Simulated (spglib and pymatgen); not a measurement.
## SrHfO$_{3}$ structure problem

An unreduced description of a crystal follows.

```cif
data_Hf2O6Sr2
_chemical_formula_sum 'Hf2 O6 Sr2'
_space_group_name_H-M_alt 'P 1'
_space_group_IT_number 1
_cell_length_a 7.17279
_cell_length_b 5.85655
_cell_length_c 4.14121
_cell_angle_alpha 90.000
_cell_angle_beta 125.264
_cell_angle_gamma 90.000
loop_
_space_group_symop_operation_xyz
  'x, y, z'
loop_
_atom_site_label
_atom_site_type_symbol
_atom_site_fract_x
_atom_site_fract_y
_atom_site_fract_z
_atom_site_occupancy
Hf1 Hf 0.29551 0.77934 0.68254 1
Hf2 Hf 0.79551 0.27934 0.18254 1
O1 O 0.54551 0.02934 0.93254 1
O2 O 0.29551 0.77934 0.18254 1
O3 O 0.54551 0.52934 0.93254 1
O4 O 0.04551 0.02934 0.43254 1
O5 O 0.79551 0.27934 0.68254 1
O6 O 0.04551 0.52934 0.43254 1
Sr1 Sr 0.29551 0.27934 0.18254 1
Sr2 Sr 0.79551 0.77934 0.68254 1
```

### Question
Find the space group, the conventional cell and the occupied Wyckoff positions.

### Answer
Cubic, point group m-3m, Pearson symbol cP5, cubic perovskite structure; the primitive cell holds 5 atoms. Sites, in one of the equivalent choices of origin:

Space group Pm-3m (No. 221); a = 4.141 Å, b = 4.141 Å, c = 4.141 Å, α = 90.00°, β = 90.00°, γ = 90.00°

| atom | site | symmetry | x | y | z |
|---|---|---|---|---|---|
| Sr | 1b | m-3m | 0.5000 | 0.5000 | 0.5000 |
| Hf | 1a | m-3m | 0.0000 | 0.0000 | 0.0000 |
| O | 3d | 4/mm.m | 0.0000 | 0.0000 | 0.5000 |

Coordinates from mp-4551 of the Materials Project (computed, not measured). Worked out with spglib and pymatgen to 0.01 Å.
